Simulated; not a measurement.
# Zr$_{3}$Tl: distorted cells

Theory: DFT PBE, scalar-relativistic, plane waves, PAW.

Settings: cutoff 420 eV, Γ-centred mesh 8×8×8 on the computed 4-atom cell, Gaussian smearing of 0.10 eV; no spin polarisation.

Reference cell:

```
Zr Tl
1.0
     4.47390    0.00000    0.00000
     0.00000    4.47390    0.00000
     0.00000    0.00000    4.47390
Zr Tl
3 1
Direct
  0.00000 0.50000 0.50000
  0.50000 0.00000 0.50000
  0.50000 0.50000 0.00000
  0.00000 0.00000 0.00000
```

Each variant moves atoms of this cell by the vectors given, if any (Å), and then applies a symmetric strain (tensor components, Cartesian axes). The reference cell isn't relaxed at this level. Energies are per atom at zero smearing, counted from the lowest variant. Pressure is positive in compression.

1. strain (xx yy zz yz xz xy, %) 2.77 4.23 2.77 0.47 1.00 0.47; moves: Zr1 (-0.045, -0.019, 0.000); Zr2 (-0.021, 0.000, 0.021); Zr3 (0.000, 0.019, 0.045); Tl4 (0.066, 0.000, -0.066)
2. strain (xx yy zz yz xz xy, %) -0.97 0.53 0.53 0.00 0.00 0.00; moves: Zr2 (-0.141, 0.000, 0.000); Zr3 (0.141, 0.000, 0.000)
3. strain (xx yy zz yz xz xy, %) 2.88 2.88 -3.12 0.00 0.00 0.00

| result | ΔE (meV/atom) | P (GPa) | largest force (eV/Å) |
| --- | --- | --- | --- |
| A | 0.0 | -1.74 | 0.00 |
| B | 53.1 | -6.96 | 0.57 |
| C | 34.9 | 1.17 | 1.31 |

Question: Which variant gave which result?

Answer: A is 3, B is 1, C is 2. The pressure falls as the cell grows: from the smallest volume to the largest the variants are 2, 3, 1.

Spin–orbit coupling is left out, which can shift energies with elements as heavy as these.

Time and hardware: 3 timed runs behind this (PBE single point; inputs of 4 atoms) took 19 to 59 s of wall time each, on one thread (processor not recorded). Launch command: `dft run input.yaml --threads 1 --pin off --max-ram 1331MiB --backend cpu --events-out ev --progress --plain --runs-dir out`. The program was a development build.
